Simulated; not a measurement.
YF₃:
Space group Pnma (No. 62); a = 6.3308 Å, b = 6.8394 Å, c = 4.3692 Å, α = β = γ = 90.00°

```tsv
atom	site	symmetry	x	y	z
Y	4c	.m.	0.3691	0.2500	0.0613
F	8d	1	0.1651	0.0631	0.3780
F	4c	.m.	0.0231	0.2500	0.9105
```

Relaxed at zero pressure with plane-wave PAW PBEsol.

The volume is lowered by 6 % and shape and atoms relax at that volume. What pressure results, and how do the axes share the change?

8.6 GPa; a -0.8 %, b -1.9 %, c -3.4 %; the energy rises by 18 meV/atom.

The gap sampled on the k-mesh is 7.89 eV before. And after?

8.23 eV.

Give the new structure.


Space group Pnma (No. 62); a = 6.2822 Å, b = 6.7077 Å, c = 4.2201 Å, α = 90.00°, β = 90.00°, γ = 90.00°

```
atom  site  symmetry       x       y       z
----  ----  --------  ------  ------  ------
Y       4c       .m.  0.3701  0.2500  0.0654
F       8d         1  0.1680  0.0634  0.3900
F       4c       .m.  0.0204  0.2500  0.9195
```

The phase is kept; no other phase was compared at this pressure.

The first step of the workflow began from a Materials Project structure, measured or hypothetical; the Crystallography Open Database files this formula in space group No. 62, but the cells were not matched. Its standing as an ambient phase is unchecked. Symmetry was held in the PBEsol relaxation; of distortions, only those at the zone centre were tested. The run is not spin-polarised. Spin–orbit coupling is left out wherever it is not named.

Potentials: the later of the program's two PAW sets.
